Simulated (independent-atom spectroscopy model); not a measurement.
# X-ray reflectivity of W / Si

Simulated: specular X-ray reflectivity by Parratt recursion with Névot-Croce roughness and Henke factors; no beam divergence or background; θ is the grazing angle of incidence, not 2θ. Photon energy 8047.8 eV; layers from the top.

```
layer  density (g/cm³)  thickness (nm)  roughness of its top (nm)
    W            17.24            7.72                       0.98
   Si             2.33       substrate                       0.55
```

```
θ (°)  log₁₀ R
  0.1    -0.02
 0.15    -0.03
  0.2    -0.04
 0.25    -0.05
  0.3    -0.07
 0.35    -0.10
  0.4    -0.13
 0.45    -0.19
  0.5    -0.29
 0.55    -0.45
  0.6    -0.70
 0.65    -1.08
  0.7    -1.66
 0.75    -2.80
  0.8    -2.98
 0.85    -2.29
  0.9    -2.11
 0.95    -2.10
    1    -2.20
 1.05    -2.39
  1.1    -2.66
 1.15    -3.02
  1.2    -3.50
 1.25    -3.89
  1.3    -3.77
 1.35    -3.57
  1.4    -3.48
 1.45    -3.47
  1.5    -3.54
 1.55    -3.66
  1.6    -3.83
 1.65    -4.03
  1.7    -4.24
 1.75    -4.42
  1.8    -4.52
 1.85    -4.56
  1.9    -4.59
 1.95    -4.63
    2    -4.69
 2.05    -4.78
  2.1    -4.89
 2.15    -5.01
  2.2    -5.14
 2.25    -5.26
  2.3    -5.37
 2.35    -5.47
  2.4    -5.56
 2.45    -5.65
  2.5    -5.74
 2.55    -5.83
```

The reflectivity stays below one half from 0.55° on. Away from its ends the grid shows 2 minima deeper than 0.02 in log₁₀ R, and log₁₀ R is -5.8 at 2.55°.
